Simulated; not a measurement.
How settings move the elastic constants of TaRu$_{3}$

The calculation used an electronic-structure code, DFT PBEsol, scalar-relativistic, plane waves, PAW. Plane waves to 420 eV; Γ-centred k mesh 12×12×12; Fermi-Dirac smearing of 0.15 eV. No spin polarisation.

Relaxed structure:
```
CELL_PARAMETERS angstrom
3.85705 0.00000 0.00000
0.00000 3.85705 0.00000
0.00000 0.00000 3.85705
ATOMIC_POSITIONS crystal
Ta 0.50000 0.50000 0.50000
Ru 0.50000 0.00000 0.00000
Ru 0.00000 0.50000 0.00000
Ru 0.00000 0.00000 0.50000
```

In a metal, frequencies and elastic constants depend on the k mesh and the smearing, soft modes and shear constants most. Spin–orbit coupling is left out, which can shift energies with elements as heavy as these.

At these settings the run gives the elastic coefficients (GPa; two-point stencil, strain 0.002 and ions relaxed unless stated):
| setting | C11 | C12 | C44 |
| --- | --- | --- | --- |
| reference run | 424.3 | 239.9 | 188.1 |

Task: One thing at a time is changed: strain amplitude 0.0002; k mesh shifted by half a step; cutoff 300 eV; cutoff 350 eV; k mesh 5×5×5; SCF threshold 0.01 eV; cutoff 150 eV; XC grid level 3. Some runs at doubtful settings were capped at 50 to 100 SCF iterations. What does each run give?

Result:
```tsv
setting	C11	C12	C44
strain amplitude 0.0002	424.4	239.9	188.2
k mesh shifted by half a step	425.2	239.8	189.3
cutoff 300 eV	415.1	243.4	191.4
cutoff 350 eV	424.6	239.8	187.8
k mesh 5×5×5	400.9	250.7	174.4
SCF threshold 0.01 eV	422.4	238.3	185.9
cutoff 150 eV	855.2	531.9	450.3
XC grid level 3	424.3	239.9	188.1
```
The reference run stands for the crystal at ordinary settings. Unsound on purpose: SCF threshold 0.01 eV; cutoff 150 eV. Below the recommended cutoff: cutoff 300 eV. Below the recommended cutoff: cutoff 350 eV. No effect at these digits: XC grid level 3.

Cost: 9 runs of about 8.1 core-minutes in all, on Intel Xeon Platinum 8488C (Sapphire Rapids) (shared hosts).